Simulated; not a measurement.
# Field gradients of SnO from run to run

Cell of run 1: a Materials Project structure (computed, not necessarily an observed phase).

```
Sn O
1.0
     3.81370    0.00000    0.00000
     0.00000    3.81370    0.00000
     0.00000    0.00000    4.88691
Sn O
2 2
Cartesian
  0.0000 1.9068 1.1503
  1.9068 0.0000 3.7367
  1.9068 1.9068 0.0000
  0.0000 0.0000 0.0000
```

Atoms are numbered from 1 in the order listed; like atoms form one site, named after its first atom.

Relaxed positions (PBE, cell held):

```
CELL_PARAMETERS angstrom
3.81370 0.00000 0.00000
0.00000 3.81370 0.00000
0.00000 0.00000 4.88691
ATOMIC_POSITIONS crystal
Sn 0.00000 0.50000 0.23930
Sn 0.50000 0.00000 0.76070
O 0.50000 0.50000 0.00000
O 0.00000 0.00000 0.00000
```

All runs are DFT with the program (plane waves and PAW, scalar-relativistic unless spin–orbit coupling is named, Γ-centred meshes, Fermi–Dirac smearing where given) in this cell.

Run 1: PBE, atoms as given; 420 eV, 9×9×7 k-points, smearing 0.01 eV.
Run 2: r2SCAN, atoms as given; 500 eV, 9×9×7 k-points, smearing 0.01 eV.
Run 3: PBE, atoms relaxed; 420 eV, 9×9×7 k-points, smearing 0.01 eV.
Run 4: r2SCAN, at the relaxed atoms; 500 eV, 9×9×7 k-points, smearing 0.01 eV.
Run 5: r2SCAN, atoms relaxed; 500 eV, 9×9×7 k-points, smearing 0.01 eV.

| run | Sn V_zz (η) | O V_zz (η) |
| --- | --- | --- |
| 1 | -17.46 (0.00) | 0.074 (0.00) |
| 2 | -18.85 (0.00) | 0.12 (0.00) |
| 3 | -17.60 (0.00) | 0.48 (0.00) |
| 4 | -18.96 (0.00) | 0.54 (0.00) |
| 5 | ? | ? |

V_zz in 10²¹ V/m².

Question: Estimate the row of run 5.

Answer: Sn: -18.81 (0.00); O: -0.023 (0.00). It lies nearest to run 2, from whose tensors on these sites it differs by 0.14 at most (largest principal value of the difference, on O). Taken one at a time, the functional (r2SCAN with its higher cutoff) moves the tensors on these sites by up to 1.39 (largest principal value of the change, on Sn), the positions of the atoms (as given or relaxed) by 0.56 (O).

Without spin–orbit coupling (the program notes it for Sn) the gradients can shift by some per cent, and by up to a factor of two, as the program warns. With these PAW files V_zz is typically within 2 to 3 % of all-electron values, but misses above 10 % occur on Sn. In runs 1, 2, 3, 4, 5 the gap is small for the k-mesh or the smearing, and small gradients can still move by 0.1 × 10²¹ V/m² or more. In runs 1, 4 the atoms aren't at the calculated equilibrium (largest force 0.37, 0.51 eV/Å).

Cost: 5 timed runs behind this (inputs of 4 atoms) needed 16 to 97 s of wall time each (median 36 s), on one thread of Arm Neoverse N1. Launch command: `dft run input.yaml --threads 1 --pin off --max-ram 3072MiB --backend cpu --events-out ev --progress --plain --runs-dir out`. The hosts were shared, so the times are rough. The program was a development build.
